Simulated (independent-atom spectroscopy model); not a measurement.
X-ray reflectivity of La₂O₃ / Al / Si

Simulated: specular X-ray reflectivity by Parratt recursion with Névot-Croce roughness and Henke factors; no beam divergence or background; θ is the grazing angle of incidence, not 2θ. Photon energy 17479.3 eV; layers from the top.

```
layer  density (g/cm³)  thickness (nm)  roughness of its top (nm)
La₂O₃             6.43            47.7                       0.51
   Al             2.42            4.39                       0.52
   Si             2.33       substrate                       0.53
```

| θ (°) | log₁₀ R |
| --- | --- |
| 0.06 | -0.01 |
| 0.07 | -0.02 |
| 0.08 | -0.02 |
| 0.09 | -0.02 |
| 0.1 | -0.03 |
| 0.11 | -0.03 |
| 0.12 | -0.04 |
| 0.13 | -0.05 |
| 0.14 | -0.07 |
| 0.15 | -0.12 |
| 0.16 | -0.51 |
| 0.17 | -0.60 |
| 0.18 | -1.17 |
| 0.19 | -0.91 |
| 0.2 | -1.67 |
| 0.21 | -1.29 |
| 0.22 | -1.34 |
| 0.23 | -2.14 |
| 0.24 | -1.65 |
| 0.25 | -1.59 |
| 0.26 | -2.24 |
| 0.27 | -2.16 |
| 0.28 | -1.82 |
| 0.29 | -2.11 |
| 0.3 | -2.83 |
| 0.31 | -2.21 |
| 0.32 | -2.11 |
| 0.33 | -2.60 |
| 0.34 | -2.95 |
| 0.35 | -2.38 |
| 0.36 | -2.41 |
| 0.37 | -3.01 |
| 0.38 | -3.05 |
| 0.39 | -2.58 |
| 0.4 | -2.66 |
| 0.41 | -3.33 |
| 0.42 | -3.21 |
| 0.43 | -2.78 |
| 0.44 | -2.89 |
| 0.45 | -3.57 |

The reflectivity stays below one half from 0.16° on. Away from its ends the grid shows 8 minima deeper than 0.02 in log₁₀ R, and log₁₀ R is -3.6 at 0.45°. Above the critical angle this step would barely resolve the fastest fringes.
